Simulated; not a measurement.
**SmO₃: competing structures**

All numbers below come from an electronic-structure code, DFT PBE, scalar-relativistic, plane waves, PAW, and for the lanthanide a 4f-in-core norm-conserving potential. All cells share a 690 eV cutoff and Γ-centred k meshes spaced at most about 0.3 Å⁻¹ (about 0.25 or finer for metals, 2π included). No spin polarisation.

The zero of energy is the elements' standard structures at the same level (O₂ as a molecule); no fitted shifts are applied.

Temperature and zero-point effects are left out. Only the structures computed here compete, so a lower one can exist. For metals, differences of a few meV/atom aren't resolved. No dispersion correction is applied, so the spacing and binding between layers, chains or molecules are poorly described (Pmmm), and this can change margins and order among such cells. Kohn–Sham gaps at this level usually fall short of measured ones. In P-6m2, P4/mmm, Im-3m, Pm-3m, Pmmm and others an odd number of valence electrons (the lanthanide is held trivalent, its 4f shell in the core) allows no gap without spin; another valence of the lanthanide, a larger cell or a magnetic state could open one.

Invented guesses were relaxed alike, and ends that match in structure were merged. ΔE counts from the first row. Coordination counts O atoms around Sm (those within 1.25 times the shortest such distance or 1.15 times the sum of covalent radii, 1.27 where that leaves under three; a plus sign parts nearer from farther groups; a slash parts the counts of unlike sites). The ends were matched against large subsets of the Crystallography Open Database and the Materials Project, so a missing match doesn't prove that a structure is unreported.

```tsv
#	reached from	type and space group	atoms	Å³/atom	coordination	ΔE (meV/atom)	gap on mesh (eV)	in databases
1	a relaxed cell, shaken at random and relaxed again	P1 (No. 1)	8	13.4	Sm 8/12	0	2.10	no match
2	Mg3Cd type (P-6m2)	P-6m2 (No. 187)	4	16.2	Sm 2+6	401	0.00	no match
3	Er3Mg type (P4/mmm)	P4/mmm (No. 123)	4	13.8	Sm 2+8	442	0.00	no match
4	random cell	Im-3m (No. 229)	4	12.9	Sm 6	546	0.00	no match
5	NbRh3 type (Pm-3m)	Pm-3m (No. 221)	4	11.2	Sm 12	587	0.00	no match
6	Sn3Pb type (Pmmm)	Pmmm (No. 47)	4	36.8	Sm 2+4	626	0.00	no match
7	Li3Pt type (Fm-3m)	BiF3 (D0_3), Fm-3m (No. 225)	4	11.3	Sm 8+6	671	0.00	no match
8	random cell	P6/mmm (No. 191)	4	11.6	Sm 12	672	0.00	no match
```

The lowest: Space group P1 (No. 1), triclinic, a = 4.014 Å, b = 4.492 Å, c = 6.706 Å, α = 74.7°, β = 89.7°, γ = 67.2°. Sm on its first site is surrounded by 6 O at 2.24–2.42 Å, 4 O at 2.60–2.84 Å and 2 O at 3.03–3.07 Å; around Sm on its second site lie 2 O at 2.26–2.28 Å, 3 O at 2.43–2.47 Å, 2 O at 2.65–2.66 Å and 1 O at 2.85 Å; O on its first site is surrounded by 1 O at 1.44 Å, 1 O at 2.42 Å, 2 Sm at 2.60–2.61 Å, 1 O at 2.73 Å, 2 Sm at 2.84–2.85 Å and 1 O at 2.88 Å; O on its second site has 1 O at 1.49 Å and 3 Sm at 2.42–2.47 Å; around O on its third site lie 3 Sm at 2.24–2.28 Å; 3 more sites not described. Its energy over the elements is −1.906 eV/atom. Whether it is stable depends on the other phases of the system, which aren't compared here. An observed structure of this formula, if there is one, may be missing.

```
Sm O
1.0
     4.01353    0.00000    0.00000
     1.74189    4.14058    0.00000
     0.02949    1.90279    6.42998
Sm O
2 6
Cartesian
  5.5237 5.9308 6.2808
  1.6968 1.4219 3.0162
  3.3556 4.2562 5.5452
  2.3081 3.5753 2.0773
  3.6936 1.6478 4.0498
  1.7293 1.0512 0.3788
  2.0193 3.7319 5.5059
  4.8348 3.5097 2.0809
```

The second: Space group P-6m2 (No. 187), hexagonal, a = 4.094 Å, c = 4.469 Å. Sm is surrounded by 2 O at 2.23 Å and 6 O at 2.48 Å; O on a site of symmetry -6m2 is surrounded by 2 Sm at 2.23 Å and 6 O at 2.80 Å; O on a site of symmetry 3m is surrounded by 1 O at 1.48 Å, 3 Sm at 2.48 Å and 3 O at 2.80 Å. Counting O atoms around Sm, the first has Sm 8/12 and the second has Sm 2+6. The first holds O–O units of three or more atoms (shortest 1.44 Å); the second holds O–O pairs (shortest 1.48 Å, as in peroxide). Shaken at random and relaxed again, row 7 falls into row 1, 0.67 eV/atom lower, so it is a saddle point or a shallow minimum. Cells without such a test can be saddle points. Some candidate types were left out of the draw beforehand, so a known form may be missing.

The lanthanide is trivalent by construction, without f bands, f moments or other valences. The reference runs of the other elements, and any phases without the lanthanide, used 420 eV, which shifts energies against them by under 10 meV/atom. The lanthanide's reference is the lowest of its hcp, dhcp and fcc cells.
